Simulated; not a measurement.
Problem. SnF₄ in space group I4/mmm (No. 139; Sn on 2a, F on 4e, F on 4c) is relaxed with r²SCAN+D4 in a plane-wave PAW code. What lattice parameters of the conventional cell result?

Solution. a = 4.069 Å, c = 7.774 Å.

Problem. Give the free coordinates with the occupied sites.

Solution. In one choice of origin and axes:

| atom | site | symmetry | x | y | z |
|---|---|---|---|---|---|
| Sn | 2a | 4/mmm | 0.0000 | 0.0000 | 0.0000 |
| F | 4e | 4mm | 0.0000 | 0.0000 | 0.2428 |
| F | 4c | mmm. | 0.0000 | 0.5000 | 0.0000 |

Problem. Is it a metal or does it have a gap at this level?

Solution. A gap of 4.22 eV, indirect.

The first step of the workflow began from a Materials Project structure, measured or hypothetical; the Crystallography Open Database files this formula in space group No. 139, but the cells were not matched. Whether it is the stable phase at ambient conditions was not checked. Symmetry was held in the r²SCAN+D4 relaxation; whether a distortion lowers the energy is not shown. Scalar-relativistic: spin–orbit coupling is off unless named, which matters more the heavier the elements.

Potentials: the later of the program's two PAW sets.
